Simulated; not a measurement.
Data sheet: SiC (DFT)

SiC (rock salt, space group No. 225), a = b = c = 4.028 Å, α = β = γ = 90.00°; the cell used has 2 atoms.

Space group Fm-3m (No. 225), rock salt; conventional cell a = b = c = 4.028 Å, α = β = γ = 90.00°.

Method: DFT-r²SCAN with PAW potentials. The cell and atoms are relaxed at this level. Other levels are named where they apply.

### Cell and energy

```yaml
volume_per_atom: 8.17 Å³
density: 4.07 g/cm³
Formation energy from the elements (no fitted shifts): 0.53 eV/atom
```

### Electronic structure

```yaml
electronic_character: metallic (no gap)
Density of states at the Fermi level: 0.12 states/eV per atom (mean over ±0.08 eV)
```

### Mechanics

```yaml
Bulk modulus (Birch–Murnaghan fit): 266 GPa
Pressure derivative B′: 4.6
Elastic constants (relaxed ions, GPa): C11 = 439, C12 = 177, C44 = 386
mechanical_stability: stable (all eigenvalues of C positive)
hill_bulk_and_shear_moduli: 265 and 250 GPa
Young's modulus: 571 GPa
Poisson's ratio: 0.14
debye_temperature_from_the_elastic_constants: 1270 K
```

### Charges

```yaml
bader_charges: Si +2.90, C -2.90 e
```

This is a known high-pressure phase of the composition, computed here at zero pressure and temperature. The cell was relaxed with r²SCAN under the symmetry of its start; whether a distortion lowers the energy is not shown. Its formation energy is positive at this level, so at this level the phase is unstable against separation into the elements at zero pressure. As this level gives no gap, shear constants depend on the k-mesh and smearing (Fermi–Dirac, 0.1 eV here). The references are the lowest solids computed at this level, not always the standard phases.

Potentials: the earlier of the program's two PAW sets. The files were generated under PBE; for other functionals the program regenerates the frozen cores, and for LDA and PBEsol the local potential too.
